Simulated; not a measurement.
Input file for the program:

Input:
```yaml
crystal:
  lattice:
    - [4.1860286229, 0.0, 0.0]
    - [0.0, 4.1860286229, 0.0]
    - [0.0, 0.0, 4.1860286229]
  atoms:
    - { symbol: In, position: [0.0, 0.0, 0.0] }
    - { symbol: Ag, position: [0.0, 0.5, 0.5] }
    - { symbol: Ag, position: [0.5, 0.0, 0.5] }
    - { symbol: Ag, position: [0.5, 0.5, 0.0] }
kpoints:
  mp_grid: { grid: [10, 10, 10] }
  band_path:
    path:
      - [[0.0, 0.0, 0.0], [0.0, 0.5, 0.0], [0.5, 0.5, 0.0], [0.0, 0.0, 0.0], [0.5, 0.5, 0.5], [0.0, 0.5, 0.0]]  # Γ-X-M-Γ-R-X
      - [[0.5, 0.5, 0.5], [0.5, 0.5, 0.0]]  # R-M
    npoints: 18
hamiltonian:
  xc: r2scan
  pseudopotentials: { kind: paw }
scf:
  n_extra_bands: 8
  convergence: { dr2_threshold: 0.0000000001 }
  occupations: { method: gaussian, width: 0.1 }
checkpoint: { write: metal.run }
output:
  forces: true
  stress: true
  eigenvalues: true
  cutoff_correction: 700 eV
  dos:
    e_range: [-15.0, 12.0]
    de: 0.05
    nscf_kmesh: { grid: [15, 15, 15] }
    projected: { site_lists: { cell: [Ag, In] } }
```

Output (shortened):

```
Pseudopotential: In, paw, valence charge 13
Pseudopotential: Ag, paw, valence charge 19
Functional definition: r2SCAN
Crystal: 4 atoms, lattice volume = 73.351 Å³
Basis set: ecut = 500 eV, 1863 PW (Γ), exchange–correlation on 128×128×128 points (64 copies of the dense FFT grid, shifted against one another)
Bands: 43, of which v1, the nominal top of the filled ones, is band 35 counted from 1 (34 counted from 0)
Symmetry: 48 space group operations
Space group: Pm-3m (ITA 221), of the structure as read, at distance tolerance 4.2e-5 Å
k-points: 56 of 1000
SCF iter   1: F=—  HF=-28423.836373 eV  |F-HF|=—  |Δ(HF+E_count)|=         —  Δρ=9.93e-3  dr2=6.87e-2  dr2_τ=5.64e-3  ethr=1.77e-3  ⟨swp⟩=6.0  Hψ=8412  notcnv=0  defer=44
preconditioner: auto → Kerker (q_TF=auto, 2.707 Å⁻¹)
SCF iter   2: F=—  HF=-28423.828976 eV  |F-HF|=—  |Δ(HF+E_count)|=   7.40e-3  Δρ=4.79e-3  dr2=1.21e-2  dr2_τ=1.37e-3  ethr=9.82e-5  ⟨swp⟩=2.5  Hψ=3838  notcnv=0  defer=75
SCF iter   3: F=—  HF=-28423.828365 eV  |F-HF|=—  |Δ(HF+E_count)|=   6.11e-4  Δρ=1.60e-3  dr2=1.72e-3  dr2_τ=5.90e-5  ethr=1.72e-5  ⟨swp⟩=2.6  Hψ=3554  notcnv=0  defer=75
SCF iter   4: F=—  HF=-28423.828460 eV  |F-HF|=—  |Δ(HF+E_count)|=   9.52e-5  Δρ=4.32e-4  dr2=8.92e-5  dr2_τ=6.90e-6  ethr=2.46e-6  ⟨swp⟩=2.0  Hψ=3207  notcnv=0  defer=75
SCF iter   5: F=—  HF=-28423.828573 eV  |F-HF|=—  |Δ(HF+E_count)|=   1.13e-4  Δρ=1.33e-4  dr2=1.41e-5  dr2_τ=2.53e-7  ethr=1.27e-7  ⟨swp⟩=2.0  Hψ=3310  notcnv=0  defer=75
SCF iter   6: F=—  HF=-28423.828614 eV  |F-HF|=—  |Δ(HF+E_count)|=   4.11e-5  Δρ=5.17e-5  dr2=2.12e-6  dr2_τ=5.03e-8  ethr=2.01e-8  ⟨swp⟩=2.0  Hψ=3479  notcnv=0  defer=75
SCF iter   7: F=—  HF=-28423.828616 eV  |F-HF|=—  |Δ(HF+E_count)|=   1.65e-6  Δρ=1.40e-5  dr2=1.90e-7  dr2_τ=7.83e-9  ethr=3.03e-9  ⟨swp⟩=2.0  Hψ=3582  notcnv=0  defer=75
SCF iter   8: F=—  HF=-28423.828616 eV  |F-HF|=—  |Δ(HF+E_count)|=   5.36e-8  Δρ=2.73e-6  dr2=1.00e-8  dr2_τ=2.97e-10  ethr=2.71e-10  ⟨swp⟩=2.0  Hψ=3304  notcnv=0  defer=75
SCF iter  11: F=-28423.828616 eV  HF=-28423.828616 eV  |F-HF|=0.00e0  |Δ(HF+E_count)|=  1.31e-10  Δρ=1.02e-7  dr2=7.20e-12  dr2_τ=1.83e-13  ethr=1.00e-12  ⟨swp⟩=4.3  Hψ=7436  notcnv=0
SCF 1 converged in 11 iterations: F = -28423.828616 eV  dr2 = 7.20e-12
NSCF: frozen V_eff on 110 k-points
NSCF: frozen V_eff on 120 k-points
SCF converged after 11 iterations
Free energy (F): -28423.828616 eV
Harris-Foulkes:  -28423.828616 eV  (|F-HF|=0.00e0)
Internal energy: -28423.823902 eV  (E = F + TS)
E sigma→0 (E₀):  -28423.826259 eV
Entropy (-TS):   -0.004714 eV (-1.179 meV/atom)
Estimated correction to a cutoff of 700 eV: -0.005296 eV
Fermi energy:    16.145359 eV
--- Per-component energies (eV) ---
  E_band       = -812.542911
  E_kinetic    = 1826.365906
  E_local      = -7991.634404  (includes V_loc(G=0)·N_el)
  E_nonlocal   = 610.334642
  E_hartree    = 3583.569734
  E_xc         = -736.686532
  E_vxc        = -896.629491  (∫ρ·V_xc dr)
  E_paw        = -15950.393525  (= ΣΔE_a)
  E_vpaw       = -1592.679224  (= ΣTr[D̂ρ^β])
  E_aug_tail   = 0.000167  (compensation charges beyond the density's cutoff)
  E_vtau       = 64.560121  (kinetic-family band-sum trace: ∫τ·v_τ [+ j·A + Jᵃ·Aᵃ] dr)
  E_ewald      = -9764.817504
  E_core_change = -0.562386  (= ΣΔE_core)
  E_smearing   = -0.004714  (= −TS)
  E_closure    =  0.000000  (closes the sum)
  Σ components = -28423.828616   (vs F -28423.828616, Δ=0.00e0)
  [band-id]    e_kinetic+e_local+e_nonlocal+2·e_hartree+e_vxc+e_vpaw+e_augmentation_tail+e_vtau = -812.542814   (vs E_band -812.542911, Δ=9.62e-5)
--- Forces (eV/Å), atoms counted from 1 ---
  atom   1  In     0.00000000     0.00000000     0.00000000
  atom   2  Ag     0.00000000     0.00000000     0.00000000
  atom   3  Ag     0.00000000     0.00000000     0.00000000
  atom   4  Ag     0.00000000     0.00000000     0.00000000
  max |Σ_I F_I| component: 0.0 eV/Å
--- Stress (GPa, compression-positive) ---
        0.000051       0.000000       0.000000
        0.000000       0.000051       0.000000
        0.000000       0.000000       0.000051
  P = ⅓ Tr σ = 0.0001 GPa (0.001 kbar)
--- Band table (eV; the first three rows and the last of 56) ---
  k-point 0: bands = ["-78.9425", "-78.9301", "-78.9301", "-41.5940", "-41.5940", "-41.5940", "-41.5618", "-41.5618", "-41.5618", "-41.4832", "-41.4832", "-41.4832", "0.6730", "0.6730", "0.7057", "0.7057", "0.7057", "6.5713", "9.2136", "9.8035", "9.8035", …
  k-point 1: bands = ["-78.9423", "-78.9303", "-78.9300", "-41.5929", "-41.5929", "-41.5924", "-41.5621", "-41.5621", "-41.5618", "-41.4849", "-41.4840", "-41.4840", "0.6751", "0.6802", "0.7063", "0.7073", "0.7073", "6.6679", "9.2646", "9.8161", "9.8322", …
  k-point 2: bands = ["-78.9415", "-78.9311", "-78.9300", "-41.5900", "-41.5900", "-41.5881", "-41.5630", "-41.5630", "-41.5620", "-41.4896", "-41.4860", "-41.4860", "0.6808", "0.6990", "0.7079", "0.7117", "0.7117", "6.9527", "9.4090", "9.8505", "9.9140", …
  k-point 55: bands = ["-78.9342", "-78.9342", "-78.9342", "-41.6044", "-41.6044", "-41.6044", "-41.5758", "-41.5318", "-41.5318", "-41.5318", "-41.4683", "-41.4683", "0.6748", "0.6748", "0.6748", "0.7798", "0.7798", "8.1114", "9.8156", "9.8156", "9.8156", …
```

Cost: around 70 core-seconds (rough) on shared cores.

The workflow started from a Materials Project entry (that database holds measured and hypothetical structures alike); the Crystallography Open Database files this formula in space group No. 221, but the cells were not matched. Its standing as an ambient phase is unchecked. The cell was relaxed with r²SCAN under the symmetry of its start; whether a distortion lowers the energy is not shown. No spin polarisation was allowed. Spin–orbit coupling is left out wherever it is not named.

Potentials: the later of the program's two PAW sets.

The program is a plane-wave DFT code.
